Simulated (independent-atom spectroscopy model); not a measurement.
## Data sheet for Al₃Ni from an independent-atom model

Density 4.057 g/cm³ (from a DFT-relaxed cell); formula mass 140 g/mol; mass fractions Al 58.0 %, Ni 42.0 %.

**Electron-excited X-ray lines.** Simulated for a thin foil from relativistic binary-encounter-Bethe cross sections with tabulated yields, Coster-Kronig feeding and branching; no absorption or detector response. Only a fixed set of main lines is modelled (Kα, Kβ; from Sc Lℓ, Lη, Lα, Lβ1-4,6,15, Lγ1-3; from Gd Mα and Mβ, which are rough), and Siegbahn partners within 80 eV are merged at their weighted mean. Lines under 0.5 % are left out.

Conditions: 200 keV beam, spectrum up to 10 keV.

```
energy (keV)  assignment  relative intensity
       0.743       Ni Lℓ                 2.8
       0.760       Ni Lη                0.70
       0.851    Ni Lα1,2                37.2
       0.868      Ni Lβ1                10.2
       0.940    Ni Lβ3,4                 2.0
       1.487    Al Kα1,2               100.0
       1.554    Al Kβ1,3                 1.3
       7.472    Ni Kα1,2                39.9
       8.265    Ni Kβ1,3                 5.4
```

**Electron mean free paths.** Computed with TPP-2M (inelastic) and free-atom Dirac partial waves (elastic, transport); the effective attenuation length for overlayers is L = λ(1 − 0.738 ω) with albedo ω = λ/(λ + λ_tr). The TPP-2M gap parameter is set to 0, which shortens the paths if the solid is an insulator. Both formulas are extrapolated above 2 keV.

TPP-2M valence count per formula unit: 19; free-electron plasmon energy 21.4 eV.

| energy (eV) | inelastic λ (nm) | elastic (nm) | transport (nm) | albedo | attenuation length (nm) |
| --- | --- | --- | --- | --- | --- |
| 241 | 0.773 | 0.436 | 1.45 | 0.348 | 0.574 |
| 500 | 1.24 | 0.676 | 3.33 | 0.272 | 0.993 |
| 568 | 1.36 | 0.734 | 3.93 | 0.257 | 1.10 |
| 700 | 1.58 | 0.839 | 5.15 | 0.235 | 1.31 |
| 1000 | 2.07 | 1.06 | 8.42 | 0.197 | 1.77 |
| 2000 | 3.57 | 1.72 | 23.3 | 0.133 | 3.22 |
| 3000 | 4.95 | 2.32 | 43.7 | 0.102 | 4.58 |
| 5000 | 7.56 | 3.44 | 99.2 | 0.071 | 7.17 |

**Photoelectron survey.** Simulated without chemical shifts from Dirac-Slater cross sections, dipole angular factors and TPP-2M paths; analyser transmission is flat. The TPP-2M gap parameter is set to 0, which shortens the paths if the solid is an insulator. Listed are full shells bound by more than 14 eV, with kinetic energy above 150 eV and area above 1 % of the strongest (a doublet is listed only if both partners pass the cuts on binding and kinetic energy, and then whole if its stronger partner passes 1 %); Auger lines and the 2s levels of N, O and F are left out, and shallow levels are bands in real solids.

Conditions: photon energy 1486.7 eV, 54.7° between source and analyser.

```csv
binding energy (eV),assignment,relative intensity
66.2,Ni 3p3/2,18.8
68.0,Ni 3p1/2,9.8
72.6,Al 2p,20.7
110.8,Ni 3s,11.3
117.8,Al 2s,28.7
852.7,Ni 2p3/2,100.0
870.0,Ni 2p1/2,50.7
1008.6,Ni 2s,30.2
```

**X-ray optical constants.** Calculated from Henke scattering factors for independent atoms, n = 1 − δ + iβ; rough below about 100 eV and near edges. The attenuation length counts photoabsorption alone, and no critical angle is given where β exceeds 0.3 δ.

| hν (eV) | δ | β | attenuation length (μm) | critical angle (°) |
| --- | --- | --- | --- | --- |
| 80.8 | 3.918e-05 | 4.233e-02 | 0.0288 | – |
| 277 | 8.244e-03 | 3.968e-03 | 0.0898 | – |
| 2990 | 9.175e-05 | 1.004e-05 | 3.29 | 0.776 |
| 4510.8 | 4.006e-05 | 2.151e-06 | 10.2 | 0.513 |
| 6370 | 1.980e-05 | 5.761e-07 | 26.9 | 0.361 |
| 8047.8 | 1.204e-05 | 2.327e-07 | 52.7 | 0.281 |
| 12398.4 | 5.294e-06 | 1.850e-07 | 43.0 | 0.186 |
| 17479.3 | 2.668e-06 | 5.036e-08 | 112 | 0.132 |
| 18100 | 2.487e-06 | 4.404e-08 | 124 | 0.128 |
| 22162.9 | 1.657e-06 | 2.011e-08 | 221 | 0.104 |

The total electron density is 1.17 per Å³.
